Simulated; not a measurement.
B:
```
B
1.0
    0.00000     2.01573     2.01573
    2.01573     0.00000     2.01573
    2.01573     2.01573     0.00000
B
2
Direct
  0.00000   0.00000   0.00000
  0.25000   0.25000   0.25000
```

Relaxed with PBEsol. Special points in fractions of this cell's reciprocal vectors: Γ (0.000, 0.000, 0.000); X (0.500, 0.000, 0.500); U (0.625, 0.250, 0.625); K (0.375, 0.375, 0.750); L (0.500, 0.500, 0.500); W (0.500, 0.250, 0.750).

Q: List the band energies nearest the Fermi level at these points for plane-wave PAW PBEsol.

A: In eV from the Fermi level; about four levels below and three above (degenerate sets whole), none deeper than 8.9 eV; … stands for higher levels left out; points with the same levels are listed once.

```json
[
 {"k": "Γ", "below": "–", "above": "4.09 4.09 4.09"},
 {"k": "X", "below": "-6.00 -6.00 -1.32 -1.32", "above": "…"},
 {"k": "U", "below": "-5.89 -5.20 -4.10 -0.53", "above": "7.89 …"},
 {"k": "L", "below": "-8.06 -7.14", "above": "1.72 1.72 …"},
 {"k": "W", "below": "-5.13 -5.13 -3.25 -3.25", "above": "…"}
]
```

Space group Fd-3m (diamond). The start of the workflow was typed in or built on a structure type; neither database checked (COD, Materials Project) lists it. It is not the phase usual at ambient conditions (space group No. 166). Symmetry was held in the PBEsol relaxation. At this level the phase is mechanically unstable.

Potentials: the earlier of the program's two PAW sets. The files were generated under PBE; for other functionals the program regenerates the frozen cores, and for LDA and PBEsol the local potential too.
